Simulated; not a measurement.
## MoGe$_{2}$N$_{4}$ as a free-standing sheet: computed properties

MoGe2N4:
```
CELL_PARAMETERS angstrom
      2.99256     0.00000     0.00000
     -1.49628     2.59164     0.00000
      0.00000     0.00000    41.00000
ATOMIC_POSITIONS crystal
  N  0.33333 0.66667 0.41083
  Ge 0.66667 0.33333 0.42533
  N  0.66667 0.33333 0.47049
  Mo 0.00000 0.00000 0.50000
  N  0.66667 0.33333 0.52951
  Ge 0.66667 0.33333 0.57467
  N  0.33333 0.66667 0.58917
```
The layer is periodic in x and y and isolated along z.

Method: the unnamed program at the r²SCAN+D4 level (PAW). Lattice and atoms are relaxed at this level; other levels are named.

Structure:

```json
{
  "In-plane lattice": "a = 2.993 Å",
  "distance_between_the_outermost_nuclei": "7.31 Å"
}
```

Electronic structure:

```json
{
 "band_gap": "1.10 eV (indirect)",
 "valence_band_maximum": "near Γ, on a nearly flat ring around it; the highest k-point sampled is 8 % of the way from Γ to M, but the band does not fall off along the ring there, so the direction of the true maximum is not resolved",
 "conduction_band_minimum": "at K",
 "Ionisation potential (Kohn–Sham)": "5.55 eV",
 "Electron affinity (Kohn–Sham)": "4.44 eV",
 "Electron effective mass, in the valley at K": "0.36 mₑ",
 "Electron effective mass with spin–orbit coupling, in the valley at K": "band 1: 0.35 mₑ; band 2: 0.39 mₑ",
 "Gap with spin–orbit coupling": "1.10 eV",
 "HSE06 gap on the r²SCAN+D4 cell": "1.45 eV",
 "HSE06 ionisation potential": "5.90 eV"
}
```

Charges:

```json
{
  "bader_charges": "N -1.58 to -1.45, Ge +2.13, Mo +1.79 e"
}
```

Space group P-6m2 (MA2Z4 (prismatic core, outer Z over the empty site)-type). The layer was typed in or built on a layer type; whether it exists free-standing was not checked. Symmetry was held in the r²SCAN+D4 relaxation; whether a distortion lowers the energy is not shown. The run is not spin-polarised. Spin–orbit coupling is left out wherever it is not named.

Potentials: the later of the program's two PAW sets.
